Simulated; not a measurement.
The following input was run with an electronic-structure code.

```yaml
crystal:
  lattice:
    - [5.0790304509, 0.0, 0.0]
    - [-2.5395152255, 4.3985693971, 0.0]
    - [0.0, 0.0, 7.4724391233]
  atoms:
    - { symbol: K, position: [0.6666666667, 0.3333333333, 0.7477465716] }
    - { symbol: K, position: [0.6666666667, 0.3333333333, 0.2522534284] }
    - { symbol: K, position: [0.3333333333, 0.6666666667, 0.0] }
    - { symbol: Na, position: [0.0, 0.0, 0.5] }
    - { symbol: S, position: [0.3333333333, 0.6666666667, 0.5] }
    - { symbol: S, position: [0.0, 0.0, 0.0] }
basis:
  ecutwfc: 500
kpoints:
  mp_grid: { grid: [6, 6, 4] }
  band_path:
    path:
      - [[0.0, 0.0, 0.0], [0.5, 0.0, 0.0], [0.33333333, 0.33333333, 0.0], [0.0, 0.0, 0.0], [0.0, 0.0, 0.5], [0.5, 0.0, 0.5], [0.33333333, 0.33333333, 0.5], [0.0, 0.0, 0.5]]
      - [[0.5, 0.0, 0.5], [0.5, 0.0, 0.0]]
      - [[0.33333333, 0.33333333, 0.5], [0.33333333, 0.33333333, 0.0]]
    npoints: 14
hamiltonian:
  xc: r2scan
scf:
  occupations: { method: gaussian, width: 0.02 }
  n_extra_bands: 15
output:
  forces: true
  stress: true
  eigenvalues: true
  populations: true
  dos: { projected: true, de: 0.02, nscf_kmesh: { grid: [9, 9, 6] } }
  bader: true
  write_density: true
  write_potential: true
  elf: true
  volumetric_format: npy
```

Launched with
```bash
dft run input.yaml --threads 1 --pin off --max-ram 2560MiB --backend cpu --events-out ev --progress --plain --runs-dir out
```

Method: DFT r2SCAN, scalar-relativistic, plane waves, PAW.

From the run's log, abridged (final results; tables in files aren't shown):

```
SCF 1 converged in 6 iterations: F = -7934.812938 eV  dr2 = 8.48e-8
SCF converged after 6 iterations
Free energy (F): -7934.812938 eV
Harris-Foulkes:  -7934.812938 eV  (|F-HF|=2.30e-8)
Internal energy: -7934.812938 eV  (E = F + TS)
E sigma→0 (E₀):  -7934.812938 eV
Fermi energy:    4.830526 eV
--- Per-component energies (eV) ---
  E_band       = -568.250329
  E_kinetic    = 1096.987936
  E_local      = -3225.080543  (includes V_loc(G=0)·N_el)
  E_nonlocal   = 209.756531
  E_hartree    = 1123.407720
  E_xc         = -623.829524
  E_vxc        = -805.615582  (∫ρ·V_xc dr)
  E_paw        = -3850.344406  (= ΣΔE_a)
  E_vpaw       = -138.556312  (= ΣTr[D̂ρ^β])
  E_aug_tail   = -0.000005  (compensation charges beyond the density's cutoff)
  E_vtau       = 47.442497  (kinetic-family band-sum trace: ∫τ·v_τ [+ j·A + Jᵃ·Aᵃ] dr)
  E_ewald      = -2664.876290
  E_core_change = -0.834356  (= ΣΔE_core)
  E_smearing   =  0.000000  (= −TS)
--- Forces (eV/Å), atoms counted from 1 ---
  atom   1  K      0.00000000     0.00000000     0.02526510
  atom   2  K      0.00000000     0.00000000    -0.02526510
  atom   3  K      0.00000000     0.00000000     0.00000000
  atom   4  Na     0.00000000     0.00000000     0.00000000
  atom   5  S      0.00000000     0.00000000     0.00000000
  atom   6  S      0.00000000     0.00000000     0.00000000
--- Stress (GPa, compression-positive) ---
       -0.695040       0.000000       0.000000
        0.000000      -0.695040       0.000000
        0.000000       0.000000      -0.830841
  P = ⅓ Tr σ = -0.7403 GPa (-7.403 kbar)
--- Band table (eV; the first three rows and the last of 21) ---
  k-point 0: bands = ["-50.3724", "-27.7053", "-27.6775", "-26.8364", "-20.8151", "-20.7688", "-20.7688", "-10.6802", "-10.4315", "-10.4315", "-10.3678", "-10.3678", "-10.3612", "-9.6594", "-9.5989", "-9.5989", "-7.2087", "-6.8294", "2.1384", "2.6343", "2.6343", "3.0751", "3.0751", "3.5539", "6.1071", "8.2594", "8.7463", "9.0011", "9.0011", "9.1127", "9.1127", "10.7137", "11.2139", "11.2139", "12.1793", "12.1793", "12.1861", "12.1861", "12.4160"]
  k-point 1: bands = ["-50.3724", "-27.7012", "-27.6816", "-26.8363", "-20.8151", "-20.7688", "-20.7688", "-10.6352", "-10.4236", "-10.4236", "-10.4076", "-10.3761", "-10.3761", "-9.6666", "-9.5985", "-9.5985", "-7.1819", "-6.8460", "2.2525", "2.6758", "2.6758", "3.0205", "3.0205", "3.2075", "6.5782", "8.4210", "8.7160", "8.9608", "8.9608", "9.4496", "9.4496", "10.3490", "10.9197", "10.9197", "11.6657", "11.6657", "12.3708", "12.3922", "12.3922"]
  k-point 2: bands = ["-50.3724", "-27.6919", "-27.6911", "-26.8363", "-20.8151", "-20.7688", "-20.7688", "-10.5416", "-10.5026", "-10.4106", "-10.4106", "-10.3896", "-10.3896", "-9.6736", "-9.5981", "-9.5981", "-7.1521", "-6.8657", "2.5098", "2.7363", "2.7363", "2.7623", "2.9470", "2.9470", "7.2094", "8.0378", "8.9879", "8.9879", "9.1892", "9.8616", "9.8760", "9.8760", "10.6003", "10.6003", "11.1609", "11.1609", "12.5136", "12.5136", "12.6926"]
  k-point 20: bands = ["-50.3724", "-27.6900", "-27.6875", "-26.8379", "-20.8152", "-20.7705", "-20.7694", "-10.5338", "-10.5141", "-10.5090", "-10.4775", "-10.4126", "-10.4047", "-9.7019", "-9.6206", "-9.6027", "-7.0755", "-6.5385", "2.0209", "2.2849", "2.5071", "2.9957", "3.0262", "3.1013", "8.6882", "8.7779", "9.2168", "9.2255", "9.6803", "9.8180", "10.0879", "10.2310", "10.4305", "10.7559", "11.4440", "11.6997", "11.9206", "12.2203", "12.4577"]
--- Löwdin populations: 6 sites ---
  site symbol q [e]
     0      K      8.2847
     1      K      8.2847
     2      K      8.2717
     3     Na      8.3476
     4      S      7.2200
     5      S      7.2765
  spilling = 0.006557 (of n_electrons = 48.000000)
--- Bader charges: 6 sites ---
  site symbol charge [e]  shift [e]
     0      K      0.7871     0.0000
     1      K      0.7871     0.0000
     2      K      0.7565     0.0000
     3     Na      0.8415     0.0001
     4      S     -1.6128     0.0001
     5      S     -1.5595     0.0000
  estimated error of the sums over rays = 2.4e-4 e
```

The calculation finished and met its thresholds.

The run took 2.7 min on 1 thread of Arm Neoverse V1, with other jobs on the host, peak memory 1 GiB.